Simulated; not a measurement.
ZrO₂:
```cif
data_O16Zr8
_chemical_formula_sum 'Zr8 O16'
_space_group_name_H-M_alt 'Pbca'
_space_group_IT_number 61
_space_group_name_Hall '-P 2ac 2ab'
_cell_length_a 5.07130
_cell_length_b 10.04427
_cell_length_c 5.24856
_cell_angle_alpha 90.000
_cell_angle_beta 90.000
_cell_angle_gamma 90.000
loop_
_atom_site_label
_atom_site_type_symbol
_atom_site_symmetry_multiplicity
_atom_site_Wyckoff_symbol
_atom_site_fract_x
_atom_site_fract_y
_atom_site_fract_z
_atom_site_occupancy
Zr1 Zr 8 c 0.25255 0.11533 0.03494 1
O1 O 8 c 0.12793 0.20987 0.37504 1
O2 O 8 c 0.49770 0.47743 0.23878 1
```

Relaxed at zero pressure with PBEsol in a plane-wave PAW code.

**Question.** The volume is raised by 9 % and shape and atoms relax at that volume. What pressure results, and how do the axes share the change?

**Answer.** -15.8 GPa; a 3.2 %, b 3.0 %, c 2.6 %; the energy rises by 54 meV/atom.

**Question.** The gap sampled on the k-mesh is 3.76 eV before. And after?

**Answer.** 3.47 eV.

**Question.** Give the new structure.

**Answer.** 
Space group Pbca (No. 61); a = 5.233 Å, b = 10.343 Å, c = 5.384 Å, α = β = γ = 90.00°

```csv
atom,site,symmetry,x,y,z
Zr,8c,1,0.2463,0.1163,0.0396
O,8c,1,0.1095,0.2153,0.3649
O,8c,1,0.0028,0.4822,0.2617
```

The phase is kept; no other phase was compared at this pressure.

The workflow started from a Materials Project entry (that database holds measured and hypothetical structures alike); the Crystallography Open Database copy checked does not list it. It is not the phase usual at ambient conditions (space group No. 14). The PBEsol relaxation kept the symmetry of its start; whether a distortion lowers the energy is not shown. No spin polarisation was allowed. Scalar-relativistic: spin–orbit coupling is off unless named, which matters more the heavier the elements.

Potentials: the earlier of the program's two PAW sets. The files were generated under PBE; for other functionals the program regenerates the frozen cores, and for LDA and PBEsol the local potential too.
